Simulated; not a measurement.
How far is this BaBr from the hull?

Method: DFT PBE, scalar-relativistic, plane waves, PAW. All cells share a 420 eV cutoff and Γ-centred k meshes spaced at most about 0.3 Å⁻¹ (about 0.25 or finer for metals, 2π included). No spin polarisation.

Formation energies are uncorrected and refer to the elements' standard structures at the same level. The references include crystalline Br.

All energies are static (0 K, no zero-point motion). A magnetic state wasn't ruled out in cells without spin, among them BaBr P6_3/mmc. The reference form of Br is held partly by dispersion forces, which this level lacks.

The competitors are the elements and 2 reference phases of this chemical system (from databases or known types: BaBr2, BaBr3), relaxed at the same level; other known phases may be missing.

The candidate was reached from: NiBi type (P6_3/mmc).

```cif
data_structure
_symmetry_space_group_name_H-M 'P 1'
_symmetry_Int_Tables_number 1
_cell_length_a 4.2462
_cell_length_b 4.2462
_cell_length_c 9.5115
_cell_angle_alpha 90.000
_cell_angle_beta 90.000
_cell_angle_gamma 120.000
_cell_volume 148.52
loop_
_atom_site_label
_atom_site_type_symbol
_atom_site_fract_x
_atom_site_fract_y
_atom_site_fract_z
_atom_site_occupancy
Ba1 Ba 0.00000 0.00000 0.50000 1
Ba2 Ba 0.00000 0.00000 0.00000 1
Br1 Br 0.33333 0.66667 0.25000 1
Br2 Br 0.66667 0.33333 0.75000 1
```

The lowest competing mixture at this composition:

```csv
phase,space group,source,share of atoms,ΔE_f (eV/atom)
Ba,-,element,0.2500,-0.0014
BaBr2,Pnma (No. 62),COD,0.7500,-2.246
```

The lowest database cell of Ba (-0.0014) lies slightly below the reference, hence the non-zero entry.

Q: What are the hull's energy here, the candidate's formation energy and its margin?

A: The hull lies at -1.685 eV/atom, the weighted sum of the last column. The candidate has -1.538 eV/atom, which is 147 meV/atom above it. The candidate matches no cell in the subsets of the Crystallography Open Database and the Materials Project at hand. It is metastable at best. Whether it is a true minimum wasn't tested by phonons.
